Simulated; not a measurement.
GdGa$_{2}$:
```xyz
3
Lattice="4.1965 0.0000 0.0000 -2.0983 3.6343 0.0000 0.0000 0.0000 4.1841" Properties=species:S:1:pos:R:3 pbc="T T T"
Gd     0.0000     0.0000     0.0000
Ga     0.0000     2.4229     2.0920
Ga     2.0983     1.2114     2.0920
```
Starting moments (μB, in the order of the atoms Gd Ga Ga): 7.4 0.0 0.0.

Relaxed with r²SCAN.

### Question
Tabulate the valence density and the electron localisation function along the shortest Ga–Ga contact (2.42 Å), r²SCAN (plane waves, PAW).

### Answer


| distance from Ga (Å) | density (e/Å³) | ELF |
|---|---|---|
| 0.24 | 27.29 | 0.05 |
| 0.36 | 12.65 | 0.04 |
| 0.48 | 4.89 | 0.07 |
| 0.61 | 1.91 | 0.15 |
| 0.73 | 0.96 | 0.24 |
| 0.85 | 0.63 | 0.30 |
| 0.97 | 0.49 | 0.37 |
| 1.09 | 0.42 | 0.47 |
| 1.21 | 0.41 | 0.53 |
| 1.33 | 0.42 | 0.47 |
| 1.45 | 0.49 | 0.37 |
| 1.57 | 0.63 | 0.30 |
| 1.70 | 0.96 | 0.24 |
| 1.82 | 1.91 | 0.15 |
| 1.94 | 4.89 | 0.07 |
| 2.06 | 12.65 | 0.04 |
| 2.18 | 27.29 | 0.05 |

The density is the valence pseudo-density with augmentation charge, so density and ELF within about 1 Å of a nucleus are not all-electron values.

Space group P6/mmm. The workflow started from an entry of the Crystallography Open Database (COD). Whether it is the stable phase at ambient conditions was not checked. Symmetry was held in the r²SCAN relaxation; its stability against distortions is not shown here. Magnetic state: ferromagnetic, the only order run, not a proven ground state. The cell computed holds one magnetic atom, so no antiferromagnetic order was within reach. Caveat: open 4f shells can settle in a state that is not the lowest. Other orbital occupations within this spin state were not tried. No Hubbard U is applied. Spin–orbit coupling is left out wherever it is not named.

Potentials: the later of the program's two PAW sets.
